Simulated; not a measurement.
Data:

hypothetical Ga2O3 (space group R-3m)

```
Ga2O3
1.0
    1.49404     0.86258     7.61740
   -1.49404     0.86258     7.61740
    0.00000    -1.72517     7.61740
Ga O
2 3
Direct
  0.39440   0.39440   0.39440
  0.60560   0.60560   0.60560
  0.00000   0.00000   0.00000
  0.24000   0.24000   0.24000
  0.76000   0.76000   0.76000
```

E(V) scan at fixed shape, V₀ the volume above. The atoms relax within the cell's symmetry.

The numbers are results of PBEsol (plane waves to 420 eV, PAW, scalar-relativistic), not measurements. k mesh 13×13×13 (Γ-centred), Fermi-Dirac smearing 0.05 eV. The energy includes the smearing's −TS. Compression counts positive. With the shape held, the modulus is that of even scaling; a crystal free to change shape is softer. Ga2O3 was placed on the given prototype; in this space group it isn't among the measured cells at hand, so it is a hypothetical phase, unless it forms under other conditions; the measured ambient cells at hand have space group No. 12 or 33 or 167. Ga2O3 was relaxed with its symmetry unable to fall. ΔE is measured from the relaxed starting cell.

The scan covers V/V₀ from 0.840 to 1.160 in 11 points.

Question: What is the fitted pressure derivative B₀′?

Answer: 3.2.

Question: What bulk modulus at fixed cell shape B₀ follows from a third-order Birch-Murnaghan fit?

Answer: 95.5 GPa.

(A scan under strain: stresses follow from slopes of the energy per volume, elastic moduli from its curvatures.)
